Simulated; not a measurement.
TlBr:
```
TlBr
1.0
    3.99635     0.00000     0.00000
    0.00000     3.99635     0.00000
    0.00000     0.00000     3.99635
Tl Br
1 1
Direct
  0.00000   0.00000   0.00000
  0.50000   0.50000   0.50000
```

Relaxed with r²SCAN. Special points in fractions of this cell's reciprocal vectors: Γ (0.000, 0.000, 0.000); X (0.000, 0.500, 0.000); M (0.500, 0.500, 0.000); R (0.500, 0.500, 0.500).

### Question
List the band energies nearest the valence-band maximum at these points for r²SCAN (plane waves, PAW).

### Answer
In eV from the valence-band maximum; about four levels below and three above (degenerate sets whole), none deeper than 8.9 eV; points with the same levels are listed once.

```csv
k,below,above
Γ,-4.55 -1.31 -1.31 -1.31,7.57 7.57 7.69 7.69 7.69
X,-5.51 -0.83 -0.83 0.00,2.33 6.23 6.23
M,-3.69 -2.90 -2.90 -0.75,5.26 5.26 7.84
R,-2.72 -1.94 -1.94 -1.94,2.56 2.56 2.56
```

Space group Pm-3m (CsCl type). Symmetry was held in the r²SCAN relaxation. Spin–orbit coupling is left out wherever it is not named.

Potentials: the later of the program's two PAW sets.
